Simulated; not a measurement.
Ni$_{7}$Ge$_{4}$ in space group Imm2 (No. 44; Pearson symbol oI22) at seven volumes, the unnamed program at the PBEsol level (PAW), shape and atoms relaxed at each. One row is withheld.

```json
[
 {"V (Å³/atom)": "10.854", "P (GPa)": "?"},
 {"V (Å³/atom)": "11.212", "P (GPa)": "13.35"},
 {"V (Å³/atom)": "11.570", "P (GPa)": "6.07"},
 {"V (Å³/atom)": "11.927", "P (GPa)": "0.00"},
 {"V (Å³/atom)": "12.285", "P (GPa)": "-5.03"},
 {"V (Å³/atom)": "12.643", "P (GPa)": "-9.12"},
 {"V (Å³/atom)": "13.001", "P (GPa)": "-12.39"}
]
```

Task: Fit the shown pressures and predict the withheld one.

Result: Third-order Birch–Murnaghan: P = (3/2)B₀(x^(7/2) − x^(5/2))[1 + (3/4)(B′ − 4)(x − 1)] with x = (V₀/V)^(2/3). Least squares on the six rows gives V₀ = 11.926 Å³/atom, B₀ = 182.8 GPa, B′ = 5.53. At V = 10.854, x = 1.0648 and P = 22.34 GPa. The run itself gave 22.05 GPa.

The workflow started from a Materials Project entry (that database holds measured and hypothetical structures alike); the Crystallography Open Database copy checked does not list it. Its standing as an ambient phase is unchecked. The PBEsol relaxation kept the symmetry of its start; whether a distortion lowers the energy is not shown. The run is not spin-polarised.

Potentials: the later of the program's two PAW sets.
